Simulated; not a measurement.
KNdTe₂:
```xyz
4
Lattice="2.2822 1.3176 8.0413 -2.2822 1.3176 8.0413 0.0000 -2.6352 8.0413" Properties=species:S:1:pos:R:3 pbc="T T T"
Nd     0.0000     0.0000     0.0000
Te     0.0000     0.0000     6.3288
Te     0.0000     0.0000    17.7952
K      0.0000     0.0000    12.0620
```
Starting moments (μB, in the order of the atoms Nd Te Te K): 3.3 -0.1 -0.1 0.0.

Relaxed with PBEsol. Special points in fractions of this cell's reciprocal vectors: Γ (0.000, 0.000, 0.000); T (0.500, 0.500, 0.500); H2 (0.815, 0.185, 0.500); H0 (0.500, -0.185, 0.185); L (0.500, 0.000, 0.000); S0 (0.342, -0.342, 0.000); S2 (0.658, 0.000, 0.342); F (0.500, 0.000, 0.500).

List the band energies nearest the valence-band maximum at these points for the unnamed program at the PBEsol level (PAW).

In eV from the valence-band maximum; about four levels below and three above (degenerate sets whole), none deeper than 8.9 eV; points with the same levels are listed once.

```
k                             below                above
----  -----------------------------  -------------------
Γ ↑   -0.40 -0.40 -0.15 -0.15 -0.09  0.67 0.98 1.07 1.07
T ↑   -0.48 -0.48 -0.15 -0.15 -0.09  0.64 0.70 0.98 0.98
H2 ↑        -1.08 -0.14 -0.10 -0.09       0.41 0.41 0.45
L ↑         -0.90 -0.17 -0.06 -0.01       0.40 0.48 0.59
S0 ↑        -1.10 -0.14 -0.10 -0.09       0.41 0.41 0.44
F ↑          -0.86 -0.17 -0.02 0.00       0.40 0.54 0.60
Γ ↓   -1.46 -1.46 -0.43 -0.13 -0.13  1.94 2.32 2.32 2.32
T ↓   -1.40 -1.40 -1.40 -0.26 -0.26  1.90 2.16 2.27 2.27
H2 ↓        -1.89 -1.35 -1.25 -1.05       1.90 1.91 1.99
L ↓         -1.51 -1.32 -1.14 -0.75       1.90 1.98 2.03
S0 ↓        -1.94 -1.31 -1.27 -1.07       1.90 1.91 1.99
F ↓         -1.38 -1.36 -0.84 -0.70       1.66 1.90 2.01
```

Space group R-3m. The workflow started from an entry of the Crystallography Open Database (COD). Whether it is the stable phase at ambient conditions was not checked. The PBEsol relaxation kept the symmetry of its start; its stability against distortions is not shown here. Spin order of the final state: ferromagnetic, the only order run, not a proven ground state. The cell computed holds one magnetic atom, so no antiferromagnetic order was within reach. The 4f shell is in the valence, and the state reached may lie above the lowest one. No Hubbard U is applied. Scalar-relativistic: spin–orbit coupling is off unless named, which matters more the heavier the elements.

Potentials: the later of the program's two PAW sets.
